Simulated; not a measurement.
## Li4C and its competing phases

Method: DFT PBE, scalar-relativistic, plane waves, PAW. Settings: cutoff 420 eV, Γ-centred meshes spaced at most about 0.3 Å⁻¹, and about 0.25 Å⁻¹ or finer for metals (2π included), Gaussian smearing. No spin polarisation.

Formation energies are uncorrected and refer to the elements' standard structures at the same level.

Temperature and zero-point effects are left out. In LiC6 P6/mmm an odd number of electrons in the primitive cell allows no gap without spin; a larger cell or a magnetic state could open one. The reference form of C is held partly by dispersion forces, which this level lacks.

The competitors are the elements and 3 reference phases of this chemical system (from databases or known types: LiC, LiC12, LiC6), relaxed at the same level; other known phases may be missing.

The candidate was reached from: PbF4 type (I4/mmm) distorted into a subgroup, changed on relaxing.

```
CELL_PARAMETERS angstrom
-2.05391 2.05391 3.98461
2.05391 -2.05391 3.98461
2.05391 2.05391 -3.98461
ATOMIC_POSITIONS crystal
Li 0.75646 0.75646 0.00000
Li 0.24354 0.24354 0.00000
Li 0.00000 0.50000 0.50000
Li 0.50000 0.00000 0.50000
C 0.50000 0.50000 0.00000
```

The lowest competing mixture at this composition:

```
phase       space group             source  share of atoms  ΔE_f (eV/atom)
   Li                 -            element          0.7667         -0.0036
 LiC6  P6/mmm (No. 191)  Materials Project          0.2333          -0.009
```

The lowest database cell of Li (-0.0036) lies slightly below the reference, hence the non-zero entry.

Question: What are the hull's energy here, the candidate's formation energy and its margin?

Answer: The hull lies at -0.005 eV/atom, the weighted sum of the last column. The candidate has 0.277 eV/atom, which is 0.28 eV/atom above it. The candidate matches no cell in the subsets of the Crystallography Open Database and the Materials Project at hand. The margin is far too high for a likely synthesis.
